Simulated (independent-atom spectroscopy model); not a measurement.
Calculated: angle-resolved photoelectron peak ratio of a uniform film on a substrate, with effective attenuation lengths from TPP-2M inelastic mean free paths (nominal band gaps) corrected for elastic scattering by the single-scattering albedo, Dirac-Hartree-Slater cross sections, magic-angle geometry in the dipole approximation. Angles are from the surface normal. Film ZrN (6.85 g/cm³) on MgO (3.58 g/cm³), photon energy 9251.7 eV, peaks Zr 2s (film) and Mg 1s (substrate).

Attenuation lengths: 7.81 nm for the film peak in the film, 9.07 nm for the substrate peak in the film and 12.8 nm in the substrate.

Q: The model is R = R∞·[1 − exp(−d/(L_f cos θ))]/exp(−d/(L_s cos θ)), with L_f and L_s the lengths of the film and substrate peaks in the film, and R∞ = 2.072 the ratio of the two bulk signals. How thick is the film?

| emission angle (°) | film/substrate ratio |
| --- | --- |
| 0 | 0.105 |
| 10 | 0.107 |
| 20 | 0.112 |
| 30 | 0.122 |
| 40 | 0.138 |
| 45 | 0.150 |
| 50 | 0.166 |
| 55 | 0.186 |

A: d = 0.39 nm. At normal emission 1 − exp(−d/L_f) = 0.0487 and exp(−d/L_s) = 0.958, which gives R ≈ 0.105.
